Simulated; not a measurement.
CsGeI3:
Space group R3m, hexagonal axes (No. 160); a = b = 8.505 Å, c = 10.861 Å, α = β = 90.00°, γ = 120.00°

| atom | site | symmetry | x | y | z |
|---|---|---|---|---|---|
| Cs | 3a | 3m | 0.0000 | 0.0000 | 0.5972 |
| Ge | 3a | 3m | 0.0000 | 0.0000 | 0.1267 |
| I | 9b | .m | 0.3287 | 0.1644 | 0.2547 |
(The calculation used a cell of 5 atoms; values per cell refer to that cell.)

Relaxed with PBE. The unnamed program at the PBE level (PAW) gives a gap of 1.04 eV.

Question: What gap does HSE06 give on the same cell (PAW)?

Answer: 1.42 eV, 0.38 eV more. The hybrid was solved on a coarser mesh and at special points; its gap is the smallest among all of these.

| k | v1 PBE | c1 PBE | v1 HSE06 | c1 HSE06 |
|---|---|---|---|---|
| Γ | -1.33 | 3.09 | ? | ? |
| T | 0.00 | 1.04 | 0.00 | 1.42 |
| L | -1.04 | 1.83 | ? | ? |
| F | -0.49 | 1.45 | ? | ? |
| S0 | -0.49 | 1.46 | ? | ? |
| H0 | -0.02 | 1.04 | -0.03 | 1.43 |

Question: Top valence (v1) and lowest conduction level (c1) in eV from each method's valence maximum (which need not be a listed point): supply the withheld HSE06 values.

Answer: 
- L, v1 HSE06: -1.27
- L, c1 HSE06: 2.28
- Γ, v1 HSE06: -1.77
- Γ, c1 HSE06: 3.63
- F, v1 HSE06: -0.60
- F, c1 HSE06: 1.87
- S0, v1 HSE06: -0.60
- S0, c1 HSE06: 1.88

Cost on shared cores: the PBE run (SCF on a 5×5×5 mesh, then bands and DOS) roughly 110 core-seconds, the HSE06 run (SCF on 3×3×3, then a few points) very roughly 8 core-minutes; the tasks are unlike.

The workflow started from a Materials Project entry (that database holds measured and hypothetical structures alike); the Crystallography Open Database files this formula in space group No. 160, but the cells were not matched. Its standing as an ambient phase is unchecked. Symmetry was held in the PBE relaxation; of distortions, only those at the zone centre were tested. Spin–orbit coupling is left out wherever it is not named.

Potentials: the later of the program's two PAW sets.
